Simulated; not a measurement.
The relaxed structure here is a generated cell of InP: the first start was made by a random draw of sites in a space group, and the end was not matched to a known phase here, so it may be hypothetical. Known forms of InP include space group No. 216.

A relaxed structure of InP. Space group P-1 (No. 2). Level of theory: PBEsol (plane waves to 420 eV, PAW, scalar-relativistic).

```cif
data_In4P4
_chemical_formula_sum 'In4 P4'
_space_group_name_H-M_alt 'P 1'
_space_group_IT_number 1
_cell_length_a 5.29588
_cell_length_b 5.92817
_cell_length_c 6.10560
_cell_angle_alpha 114.158
_cell_angle_beta 90.302
_cell_angle_gamma 91.867
loop_
_space_group_symop_operation_xyz
  'x, y, z'
loop_
_atom_site_label
_atom_site_type_symbol
_atom_site_fract_x
_atom_site_fract_y
_atom_site_fract_z
_atom_site_occupancy
In1 In 0.00000 0.00000 0.00000 1
In2 In 0.00000 0.00000 0.50000 1
In3 In 0.50593 0.12464 0.78792 1
In4 In 0.49407 0.87536 0.21208 1
P1 P 0.04189 0.50241 0.67736 1
P2 P 0.95811 0.49759 0.32264 1
P3 P 0.45789 0.55121 0.69375 1
P4 P 0.54211 0.44879 0.30625 1
```

| Quantity | Value |
|---|---|
| Volume per atom | 21.85 Å³ |
| Band gap | no gap (metallic) |
| Density of states at the Fermi level | about 0.32 states/eV/atom (0.05 eV Fermi–Dirac broadening, 9×9×9 k-mesh) |
| Shortest distances | P–P 2.20 Å; In–P 2.72 Å; In–In 3.05 Å |
| k-mesh | 9×9×9 |

Band energies at high-symmetry points (eV from the Fermi level; labels of this space group; no spin-orbit coupling), from −5 eV up to 2.5 eV:

| point | energies |
|---|---|
| Γ | -4.88 -4.26 -3.60 -3.01 -2.32 -1.68 -0.83 -0.67 0.81 0.91 1.52 2.31 2.40 |
| X | -4.62 -3.99 -3.98 -3.37 -3.15 -2.65 -2.61 -2.29 -2.25 1.45 1.93 2.14 |
| Y | -3.91 -3.45 -2.68 -2.62 -2.11 -1.48 -0.77 -0.46 -0.19 0.81 1.01 1.23 1.58 |
| Z | -4.44 -4.07 -3.51 -2.81 -2.74 -2.49 -1.87 -1.46 0.09 0.49 0.97 1.34 2.36 |
| R2 | -3.59 -3.42 -2.57 -2.41 -1.62 -1.60 -0.31 0.10 0.28 0.93 1.83 1.84 2.45 |
| T2 | -3.45 -3.29 -2.68 -2.67 -1.85 -1.23 -0.84 -0.68 -0.59 1.47 1.52 |
| U2 | -4.74 -2.97 -2.92 -2.32 -2.31 -1.50 -1.40 -0.99 -0.62 -0.48 0.46 1.56 1.85 1.90 2.47 |
| V2 | -3.82 -3.77 -3.19 -2.94 -2.25 -1.88 -1.25 -1.10 1.20 1.43 1.71 1.81 2.21 2.45 |

No spin polarisation in the result.

It was reached from a disturbed copy of a Cccm (No. 66) cell, against which it lies -0.28 eV/atom.
